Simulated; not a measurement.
RbCl:
```yaml
crystal:
  lattice:
    - [3.93263, 0.00000, 0.00000]
    - [0.00000, 3.93263, 0.00000]
    - [0.00000, 0.00000, 3.93263]
  atoms:
    - { symbol: Rb, position: [0.00000, 0.00000, 0.00000] }
    - { symbol: Cl, position: [0.50000, 0.50000, 0.50000] }
```

Relaxed with r²SCAN. Special points in fractions of this cell's reciprocal vectors: Γ (0.000, 0.000, 0.000); X (0.000, 0.500, 0.000); M (0.500, 0.500, 0.000); R (0.500, 0.500, 0.500).

**Question.** List the band energies nearest the valence-band maximum at these points for the unnamed program at the r²SCAN level (PAW).

**Answer.** In eV from the valence-band maximum; about four levels below and three above (degenerate sets whole), none deeper than 8.9 eV; points with the same levels are listed once.

| k | below | above |
|---|---|---|
| Γ | -8.69 -8.69 -8.69 -0.09 -0.09 -0.09 | 5.76 6.79 6.79 |
| X | -8.62 -8.62 -1.51 -0.20 -0.20 | 8.18 8.92 9.11 |
| M | -8.57 -0.85 -0.85 0.00 | 6.85 7.64 9.58 9.58 |
| R | -1.23 -1.23 -1.23 | 10.37 10.37 10.37 |

Space group Pm-3m (CsCl type). The workflow started from a Materials Project entry (that database holds measured and hypothetical structures alike); the Crystallography Open Database files this formula in space group No. 221, but the cells were not matched. It is not the phase usual at ambient conditions (space group No. 225). The r²SCAN relaxation kept the symmetry of its start; phonons on a q-mesh show no instability. Scalar-relativistic: spin–orbit coupling is off unless named, which matters more the heavier the elements.

Potentials: the later of the program's two PAW sets.
